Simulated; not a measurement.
CaGeO3 in space group Pnma (No. 62; Ca on 4c, Ge on 4b, O on 8d, O on 4c) at seven volumes, the unnamed program at the PBEsol level (PAW), shape and atoms relaxed at each. One row is withheld.

| V (Å³/atom) | P (GPa) | gap on the k-mesh (eV) |
|---|---|---|
| 9.462 | 21.59 | 3.40 |
| 9.774 | 13.15 | 3.02 |
| 10.086 | 6.01 | 2.67 |
| 10.398 | -0.01 | 2.37 |
| 10.710 | ? | ? |
| 11.022 | -9.35 | 1.85 |
| 11.334 | -12.94 | 1.65 |

Fit the shown pressures and predict the withheld one.

Third-order Birch–Murnaghan: P = (3/2)B₀(x^(7/2) − x^(5/2))[1 + (3/4)(B′ − 4)(x − 1)] with x = (V₀/V)^(2/3). Least squares on the six rows gives V₀ = 10.398 Å³/atom, B₀ = 183.6 GPa, B′ = 4.67. At V = 10.710, x = 0.9805 and P = -5.07 GPa. The run itself gave -5.09 GPa.

Do the same for the gap.

A parabola in y = ln(V/V₀) gives E_g = 2.37 + (-9.6)y + (15)y² eV; at y = 0.0296 that is 2.10 eV. The run gave 2.09 eV.

The workflow started from a Materials Project entry (that database holds measured and hypothetical structures alike); the Crystallography Open Database files this formula in space group No. 62, but the cells were not matched. Its standing as an ambient phase is unchecked. Symmetry was held in the PBEsol relaxation; its stability against distortions is not shown here. Spin–orbit coupling is left out wherever it is not named.

Potentials: the later of the program's two PAW sets.
